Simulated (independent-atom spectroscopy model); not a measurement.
## X-ray reflectivity of CeO₂ / Au / Al₂O₃

Calculated: specular X-ray reflectivity by Parratt recursion with Névot-Croce roughness and Henke factors; no beam divergence or background; θ is the grazing angle of incidence, not 2θ. Photon energy 8047.8 eV; layers from the top.

```csv
layer,density (g/cm³),thickness (nm),roughness of its top (nm)
CeO₂,6.82,1.63,0.54
Au,16.83,7.95,0.12
Al₂O₃,3.95,substrate,0.23
```

(θ (°), log₁₀ R): (0.100, -0.02), (0.150, -0.03), (0.200, -0.05), (0.250, -0.06), (0.300, -0.09), (0.350, -0.12), (0.400, -0.16), (0.450, -0.22), (0.500, -0.32), (0.550, -0.50), (0.600, -0.80), (0.650, -1.30), (0.700, -2.17), (0.750, -2.86), (0.800, -2.14), (0.850, -1.94), (0.900, -1.94), (0.950, -2.05), (1.000, -2.25), (1.050, -2.55), (1.100, -2.94), (1.150, -3.43), (1.200, -3.77), (1.250, -3.59), (1.300, -3.35), (1.350, -3.20), (1.400, -3.11), (1.450, -3.07), (1.500, -3.09), (1.550, -3.15), (1.600, -3.29), (1.650, -3.53), (1.700, -3.92), (1.750, -4.71), (1.800, -4.95), (1.850, -4.10), (1.900, -3.74), (1.950, -3.56), (2.000, -3.49), (2.050, -3.51), (2.100, -3.61), (2.150, -3.80), (2.200, -4.12), (2.250, -4.72), (2.300, -5.95), (2.350, -4.75), (2.400, -4.27), (2.450, -4.04), (2.500, -3.93), (2.550, -3.92), (2.600, -3.98), (2.650, -4.13), (2.700, -4.37), (2.750, -4.78), (2.800, -5.55), (2.850, -5.77), (2.900, -4.99), (2.950, -4.64), (3.000, -4.46), (3.050, -4.38)

The reflectivity stays below one half from 0.5° on. Away from its ends the grid shows 5 minima deeper than 0.02 in log₁₀ R, and log₁₀ R is -4.4 at 3.05°.
